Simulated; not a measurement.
What a trial cell of GeF3 relaxes into

The calculation used DFT PBE, scalar-relativistic, plane waves, PAW. Cutoff 420 eV, Gaussian smearing, Γ-centred meshes. Cell and atoms relax first on a coarse mesh, the cell is then made exact in the group found at 0.06 to 0.08 Å, and last on a converged mesh; the steps can't lower the symmetry of their start. No spin polarisation.

The guess for GeF3 was made by a generator: random cell by space group and Wyckoff sites (Immm, No. 71). Lengths were set from tabulated atomic sizes, so they are only a guess.

```cif
data_structure
_symmetry_space_group_name_H-M 'Immm'
_symmetry_Int_Tables_number 71
_cell_length_a 3.8725
_cell_length_b 4.6853
_cell_length_c 5.9580
_cell_angle_alpha 90.000
_cell_angle_beta 90.000
_cell_angle_gamma 90.000
_cell_volume 108.10
loop_
_atom_site_label
_atom_site_type_symbol
_atom_site_symmetry_multiplicity
_atom_site_Wyckoff_symbol
_atom_site_fract_x
_atom_site_fract_y
_atom_site_fract_z
_atom_site_occupancy
Ge1 Ge 2 a 0.00000 0.00000 0.00000 1
F1 F 2 d 0.50000 0.00000 0.50000 1
F2 F 4 j 0.50000 0.00000 0.83496 1
```

Energies over the elements count from the elements' standard structures at the same level (F₂ as a molecule), with no fitted energy shifts.

Question: What does it relax into?

Answer: The symmetry stays Immm (No. 71). The volume per atom grows by 16.3 %, from 13.5 to 15.7 Å³. The shortest distance goes from 1.97 Å (F–F) to 2.00 Å (Ge–F). Conventional cell: a = 3.200 Å, b = 3.991 Å, c = 9.842 Å. Ge is surrounded by 6 F at 2.00–2.04 Å; around F on a site of symmetry mmm lie 2 Ge at 2.00 Å; F on a site of symmetry mm2 has 2 Ge at 2.04 Å.

```xyz
4
Lattice="-1.5999 1.9955 4.9212 1.5999 -1.9955 4.9212 1.5999 1.9955 -4.9212" Properties=species:S:1:pos:R:3 pbc="T T T"
Ge    0.0000    0.0000    0.0000
F     0.0000    1.9955    0.0000
F     0.0000    1.9955    3.6582
F     1.5999    0.0000    1.2630
```

Question: Give its energy and gap.

Answer: The formation energy is −2.02 eV/atom and the gap on the 14×14×14 mesh of the 4-atom cell is 0 eV (a metal).

The last run used Gaussian smearing of 0.10 eV. No dispersion correction is applied, so the spacing and binding between layers, chains or molecules are poorly described. An odd number of electrons in the primitive cell allows no gap without spin; a larger cell or a magnetic state could open one. A later test with randomly moved atoms led to a structure 27 meV/atom lower, so this end is a saddle point or a shallow minimum. Another cell of the same search, in Pm-3m, lies 87 meV/atom lower, so this cell isn't the stable form at this level.

Run times: 4 of the runs behind this (inputs of 4 atoms; 1 unconverged or failed) lasted 13 s to 6.6 min of wall time each, on one thread of Intel Xeon Platinum 8375C (Ice Lake). Launch command: `dft run input.yaml --threads 1 --pin off --max-ram 2560MiB --backend cpu --events-out ev --progress --plain --runs-dir out`. The hosts were shared, and the program was a development build.
